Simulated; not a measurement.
Question: AlB₂ in space group P6/mmm (No. 191; Al on 1a, B on 2d) is relaxed with PBEsol in a plane-wave PAW code. What lattice parameters of the conventional cell result?

Answer: a = 2.998 Å, c = 3.263 Å.

Question: Is it a metal or does it have a gap at this level?

Answer: No gap at this level.

The cell was relaxed with PBEsol under the symmetry of its start.

Potentials: the earlier of the program's two PAW sets. The files were generated under PBE; for other functionals the program regenerates the frozen cores, and for LDA and PBEsol the local potential too.
